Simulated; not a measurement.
**Ba₂LaBiO₆: ²⁰⁹Bi NMR of the central transition**

Cell: a computed structure from the Materials Project (it need not be an observed phase), atoms as given.

```cif
data_Ba2LaBiO6
_symmetry_space_group_name_H-M 'Pn-3:1'
_symmetry_Int_Tables_number 201
_cell_length_a 8.9339
_cell_length_b 8.9339
_cell_length_c 8.9339
_cell_angle_alpha 90.000
_cell_angle_beta 90.000
_cell_angle_gamma 90.000
loop_
_atom_site_label
_atom_site_type_symbol
_atom_site_symmetry_multiplicity
_atom_site_Wyckoff_symbol
_atom_site_fract_x
_atom_site_fract_y
_atom_site_fract_z
Ba1 Ba 2 a 0.5000 0.5000 0.5000
Ba3 Ba 6 d 0.0000 0.0000 0.5000
La La 4 b 0.2500 0.2500 0.2500
Bi Bi 4 c 0.7500 0.7500 0.7500
O O 24 h 0.2237 0.2804 0.5118
```

One atom of each set is listed.

All values are calculated (DFT, r2SCAN, plane waves and PAW, scalar-relativistic, 500 eV cutoff, Γ-centred 3×3×3 k-points, Fermi–Dirac smearing 0.02 eV), not measured.

²⁰⁹Bi has I = 9/2 and Q = -516.0 mb (Pyykkö 2018); at 7.05 T its Larmor frequency is ν₀ = 49.1 MHz (from the bare nuclear moment; shielding lowers the observed one by a per cent or two). Only the quadrupole interaction is simulated: positions count from each site's isotropic chemical shift, and J coupling is left out, as are shift anisotropy and dipolar coupling, which fast spinning averages.

Simulated pattern of one Bi site (fast magic-angle spinning, Gaussian broadening 0.02 kHz):

(offset (kHz), height): (-0.5784, 0), (-0.5648, 0), (-0.5512, 3), (-0.5376, 5), (-0.5241, 5), (-0.5105, 5), (-0.4969, 5), (-0.4833, 5), (-0.4697, 5), (-0.4561, 5), (-0.4425, 5), (-0.4290, 6), (-0.4154, 6), (-0.4018, 6), (-0.3882, 6), (-0.3746, 6), (-0.3610, 18), (-0.3474, 65), (-0.3339, 74), (-0.3203, 53), (-0.3067, 44), (-0.2931, 40), (-0.2795, 37), (-0.2659, 36), (-0.2523, 35), (-0.2388, 34), (-0.2252, 34), (-0.2116, 34), (-0.1980, 35), (-0.1844, 36), (-0.1708, 37), (-0.1572, 39), (-0.1437, 42), (-0.1301, 47), (-0.1165, 54), (-0.1029, 70), (-0.0893, 100), (-0.0757, 68), (-0.0621, 9), (-0.0486, 0)

Q: Which |C_Q| and η does the pattern imply?

A: The pattern spans 0.475 kHz before broadening and its centre of gravity is at -0.222 kHz, which fixes P_Q; the places of the horns and steps fix η. That gives P_Q = 2.80 MHz, |C_Q| = 2.80 MHz and η = 0.00. The sign of C_Q can't be read from the pattern.

An axis of threefold or higher order runs through Bi, so V_zz lies along it and η is zero.

The largest force is 0.6 eV/Å, so the atoms aren't at the calculated equilibrium and relaxing them would move these values. Spin–orbit coupling is left out, which by the program's warning shifts gradients at and beside Bi by some per cent, and by up to a factor of two. Newer work puts Q(²⁰⁹Bi) near −420 mb, which would lower these couplings by about a fifth.

The run behind this (40 atoms in its input) took 2.8 min of wall time on one thread of Arm Neoverse V2. The command was `dft run input.yaml --threads 1 --pin off --max-ram 2560MiB --backend cpu --events-out ev --progress --plain --runs-dir out`. The host was shared, and the program was a development build.
